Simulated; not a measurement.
Two-dimensional GaAs, first-principles data

GaAs:
```yaml
crystal:
  lattice:
    - [3.99068, 0.00000, 0.00000]
    - [-1.99534, 3.45603, 0.00000]
    - [0.00000, 0.00000, 27.00000]
  atoms:
    - { symbol: Ga, position: [0.33333, 0.66667, 0.50952] }
    - { symbol: As, position: [0.66667, 0.33333, 0.49048] }
```
The layer is periodic in x and y and isolated along z.

Method: DFT-r²SCAN+D4 with PAW potentials. Lattice and atoms are relaxed at this level; other levels are named.

Structure:

```json
{
  "In-plane lattice": "a = 3.991 Å",
  "distance_between_the_outermost_nuclei": "0.51 Å"
}
```

Electronic structure:

```json
{
 "band_gap": "1.69 eV (indirect)",
 "valence_band_maximum": "at K",
 "conduction_band_minimum": "at Γ",
 "Ionisation potential (Kohn–Sham)": "5.02 eV to the vacuum level on the Ga side, 5.81 eV to that on the As side",
 "Electron affinity (Kohn–Sham)": "3.33 eV from the vacuum level on the Ga side, 4.12 eV from that on the As side",
 "Electron effective mass, in the valley at Γ": "0.084 mₑ",
 "Hole effective mass, in the valley at K": "0.57 mₑ",
 "step_of_the_vacuum_level_across_the_layer": "0.79 eV",
 "HSE06 gap on the r²SCAN+D4 cell": "2.07 eV"
}
```

Space group P3m1 (buckled honeycomb). The layer was typed in or built on a layer type; whether it exists free-standing was not checked. The r²SCAN+D4 relaxation kept the symmetry of its start; whether a distortion lowers the energy is not shown. Spin–orbit coupling is left out wherever it is not named.

Potentials: the later of the program's two PAW sets.
